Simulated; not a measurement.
Nb2O5 (space group C2/c)

```
Nb2O5
1.0
    6.39352    -2.44326     0.00000
    6.39352     2.44326     0.00000
   -1.37711     0.00000     5.37817
Nb O
4 10
Direct
  0.61795   0.10078   0.24543
  0.38205   0.89922   0.75457
  0.89922   0.38205   0.25457
  0.10078   0.61795   0.74543
  0.27600   0.13526   0.12799
  0.72400   0.86474   0.87201
  0.86474   0.72400   0.37201
  0.13526   0.27600   0.62799
  0.10577   0.89423   0.75000
  0.89423   0.10577   0.25000
  0.66271   0.55871   0.97660
  0.33729   0.44129   0.02340
  0.44129   0.33729   0.52340
  0.55871   0.66271   0.47660
```

The slice is a (001) plane (indices of the conventional cell) through the point (0.101, 0.618, 0.745) (fractional), spanned by u = [1 -1 0] and v = [110] in vectors of this cell: u (4.89 Å) and v (12.79 Å, at 90° to u). It covers one period; positions are fractions (u, v).

These are PBEsol (plane waves to 420 eV, PAW, scalar-relativistic) values and carry that method's errors. k mesh 6×6×5. These are valence fields of a PAW run, semicore shells included where kept as valence: close to a nucleus they are smooth pseudo fields. Nb2O5 is run without spin polarisation. Nb2O5 was relaxed with its symmetry unable to fall.

Around which element is the density of the highest valence band (whole band, smooth part) largest on this plane?

O. Mean over a disc round each atom, of radius 0.45 times the shortest bond: O 0.029, Nb 0.003 e/Å³.

Around which element is the density of the lowest conduction band (whole band as if filled, smooth part) largest on this plane?

Nb. Mean over a disc round each atom, of radius 0.45 times the shortest bond: Nb 0.042, O 0.008 e/Å³.

Sketch the electron localisation function (ELF) on this plane as a map.


```
|9999220000005588772288|
|4422222200007799995522|
|1177998833004488886611|
|4499999922222211331100|
|2288995544999955000000|
|0033441188xxxx88110000|
|0000000077889988001100|
|0000224433334411001111|
|0000779999994400000000|
|00118899xx888811000000|
|0000779999995500000000|
|0000226644333300112211|
|0000000066889977001111|
|0022331199xxxx99110000|
|1177884455999966000000|
|3399998822333311221100|
|1177998833004488886611|
|2211223300118899996611|
|9999110000006699882288|
|xx88440000001155224488|
|xx99220000000000003399|
|4433001111000000334422|
|7711000000000033999999|
|995500000000005599xxxx|
|8822000000000044999999|
|3322001122000000555533|
|8899221111000000002288|
|xx88440000000033114488|
```
Scale: ten equal steps from 0.01 (start of '0') to 0.84 (end of '9'), in the order '0123456789'. Values: electron localisation function (ELF). The map has 11 points along u (two characters each, u = 0 at the left) and 28 along v (v = 0 in the bottom row). Points within 0.4 Å of a nucleus are blanked (x), as the pseudised field means little there.
